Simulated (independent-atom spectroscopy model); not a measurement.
X-ray fluorescence of Si₃Mo₅

Material: Si₃Mo₅, density 8.261 g/cm³ (from a cell in the Crystallography Open Database). Calculated with the Sherman equation for a thick sample under monochromatic light: primary fluorescence only, ideal detector. Only a fixed set of main lines is modelled (Kα, Kβ; from Sc Lℓ, Lη, Lα, Lβ1-4,6,15, Lγ1-3; from Gd Mα and Mβ, which are rough), and Siegbahn partners within 80 eV are merged at their weighted mean. Lines under 1 keV or 0.3 % are left out.

Input settings:

```yaml
task: "xrf"
elements: ["Si", "Mo"]
counts: [3, 5]
density: 8.261   # g/cm^3
photon_energy: 30.0   # keV
incidence_angle: 45   # deg
take_off_angle: 45   # deg
```

Conditions: 30 keV photons, incidence 45°, take-off 45° from the surface.

| energy (keV) | assignment | relative intensity | depth (μm) |
| --- | --- | --- | --- |
| 17.374 | Mo Kα2 | 52.1 | 21 |
| 17.479 | Mo Kα1 | 100.0 | 21 |
| 19.601 | Mo Kβ1,3 | 28.8 | 23 |
| 19.965 | Mo Kβ2 | 4.4 | 24 |

The depth is the 1/e sampling depth of each line in this geometry.

No peak is listed for Si: its lines are not excited, lie outside the range or fall under the cut.
